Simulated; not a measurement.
Ga3Ni2:
```xyz
5
Lattice="4.0770 0.0000 0.0000 -2.0385 3.5308 0.0000 0.0000 0.0000 4.9170" Properties=species:S:1:pos:R:3 pbc="T T T"
Ga     2.0385     1.1769     1.7715
Ga     0.0000     2.3539     3.1455
Ga     0.0000     0.0000     0.0000
Ni     2.0385     1.1769     4.2225
Ni     0.0000     2.3539     0.6945
```

Relaxed with PBE. Special points in fractions of this cell's reciprocal vectors: Γ (0.000, 0.000, 0.000); M (0.500, 0.000, 0.000); K (0.333, 0.333, 0.000); A (0.000, 0.000, 0.500); L (0.500, 0.000, 0.500); H (0.333, 0.333, 0.500).

Question: List the band energies nearest the Fermi level at these points for PBE with spin–orbit coupling (plane waves, PAW).

Answer: In eV from the Fermi level; about four levels below and three above (degenerate sets whole), none deeper than 8.9 eV; points with the same levels are listed once.

| k | below | above |
|---|---|---|
| Γ | -1.26 -1.26 -0.96 -0.96 | 1.38 1.38 1.44 1.44 |
| M | -1.34 -1.34 -1.24 -1.24 | 0.97 0.97 1.19 1.19 |
| K | -0.89 -0.89 -0.85 -0.85 | 1.25 1.25 1.99 1.99 |
| A | -1.55 -1.55 -1.52 -1.52 | 1.36 1.36 2.59 2.59 |
| L | -0.97 -0.97 -0.19 -0.19 | 1.42 1.42 1.67 1.67 |
| H | -1.16 -1.16 -0.09 -0.09 | 6.08 6.08 6.88 6.88 |

Space group P-3m1 (La2O3 or Ni2Al3 type). The workflow started from a Materials Project entry (that database holds measured and hypothetical structures alike); the Crystallography Open Database files this formula in space group No. 164, but the cells were not matched. Whether it is the stable phase at ambient conditions was not checked. The cell was relaxed with PBE under the symmetry of its start; of distortions, only those at the zone centre were tested. No spin polarisation was allowed.

Potentials: the later of the program's two PAW sets.
